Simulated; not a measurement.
**How much energy warms a nanoscale cell?**

The energy that a pulse needs to warm a small volume, and the thermal time constant, scale with heat capacity per volume.

The reference row is AlN. A cube of 50 nm edge is warmed by 100 K from 300 K, with the heat capacity held at its 300 K value. All rows have a gap.

**Data**

Computed with a plane-wave PAW program. C_V, highest phonon, zero-point energy, vibrational entropy: PBE, harmonic phonons over the whole zone; volume per atom: PBE, relaxed cell.

Working rules: share of the Dulong–Petit value = C_V/24.94; C per volume = C_V/(0.6022 V); energy = C per volume × edge³ × ΔT, with 1 nm³ = 10⁻²¹ cm³.

```tsv
crystal	C_V at 300 K (J/(K·mol of atoms))	V (Å³/atom)	highest phonon (cm⁻¹)	zero-point energy (meV/atom)	vibrational entropy at 300 K (J/(K·mol of atoms))	share of 3R (%)	C per volume (J/(K·cm³))	energy (fJ)
LiCl (rock salt)	23.3	17.08	387	34	31.2	93	2.265	28
CsBr (CsCl type)	24.8	42.29	100	10	61.0	99	0.974	12
AgI (wurtzite)	24.6	36.42	111	13	56.4	99	1.122	14
CsCl (CsCl type)	24.7	37.21	143	13	55.0	99	1.102	14
LiH (rock salt)	13.7	8.04	1084	112	9.7	55	2.830	35
AlN (wurtzite), reference	15.5	10.65	882	95	10.7	62	2.417	30
RbCl (rock salt)	24.6	37.58	161	16	49.5	99	1.087	14
CsI (CsCl type)	24.8	50.81	79	8	65.5	99	0.811	10
AgCl (rock salt)	24.5	22.09	178	16	51.7	98	1.842	23
KI (rock salt)	24.7	46.31	127	13	55.4	99	0.886	11
```

Runs started from generated or typed cells of the structure named: CsCl; AlN. Spin–orbit coupling is left out unless named.

**Worked example**

The steps for AgCl:

- share of 3R: 100 × 24.5/24.94 = 98 %
- heat capacity per volume: 24.5/(0.6022 × 22.09) = 1.842 J/(K·cm³)
- energy: 1.842 × 50³ × 100 × 10⁻⁶ = 23 fJ

The steps for AlN:

- share of 3R: 100 × 15.5/24.94 = 62 %
- heat capacity per volume: 15.5/(0.6022 × 10.65) = 2.417 J/(K·cm³)
- energy: 2.417 × 50³ × 100 × 10⁻⁶ = 30 fJ

**Result**

In order of heat capacity per volume, lowest first: CsI (0.811 ± 0.044), KI (0.886 ± 0.048), CsBr (0.974 ± 0.052), RbCl (1.087 ± 0.059) ≈ CsCl (1.102 ± 0.059) ≈ AgI (1.122 ± 0.060), AgCl (1.842 ± 0.099), LiCl (2.265 ± 0.12) ≈ AlN (2.417 ± 0.13), LiH (2.830 ± 0.15). The ± follows from allowances picked for this note (C_V 2 %, volume per atom 4 %, 3 % for the model), carried to first order and added in quadrature; ≈ joins neighbours closer than their two ± added in quadrature. On this figure 7 of 9 candidates do clearly better than the reference.

Share of 3R falls with zero-point energy in these rows (rank correlation −0.88 over 10 rows). The usual reason: stiff, high-frequency modes are frozen out at room temperature. Heat capacity per volume falls with volume per atom in these rows (rank correlation −1.00 over 10 rows). The usual reason: near the classical limit every atom holds 3k_B, so the number of atoms per volume decides.

**Caveats**

Constant-volume harmonic values; C_P is higher, by little in stiff crystals and by several percent in soft ones. Where several phases of a formula are at hand, those over 0.1 eV/atom above the lowest were not drawn (by r²SCAN where it compared them, else by the largest value; a layered or molecular lowest phase counts only with a dispersion term); other phases could lie lower still. Rows were sampled with a lean to familiar crystals, related or not, whatever their agreement with measurement; tables with many equal figures were not kept. Limits of the draw: crystals with a gap; no unfamiliar magnets, and cubic perovskites only if shown or known to be stable. As a rule kept out of such tables: 4f compounds, open-shell compounds run without a Hubbard term, cells found unstable in the tests at hand, cells close to a higher symmetry, and runs set to a pressure or over 12 % in volume from the crystal's fullest run.
